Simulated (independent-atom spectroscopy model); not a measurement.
Calculated for a thin film: kinematic factor at the mean atomic weight, Rutherford cross section in the laboratory frame with L'Ecuyer screening, area = atoms × cross section. Energy loss, isotope splitting and nuclear resonances are left out, resolution is ideal, and atoms about as light as the ion give no peak. Conditions: 2 MeV ⁷Li ions, scattering angle 150°.

Problem. Which composition gives this spectrum?

```csv
energy (keV),relative intensity
1629,88.1
1710,100.0
```

In this model the signal per atom, relative to the largest, is 0.587 for the peak at 1629, 1.00 for the peak at 1710.

A. ErTe₃
B. ErTe
C. Er₂Te₃
D. ErTe₂

Solution. C. Assignments: 1629 Te, 1710 Er. Intensity over signal per atom gives Te 88.1/0.587 ≈ 150, Er 100.0/1.00 ≈ 100, in the ratio 3 : 2.
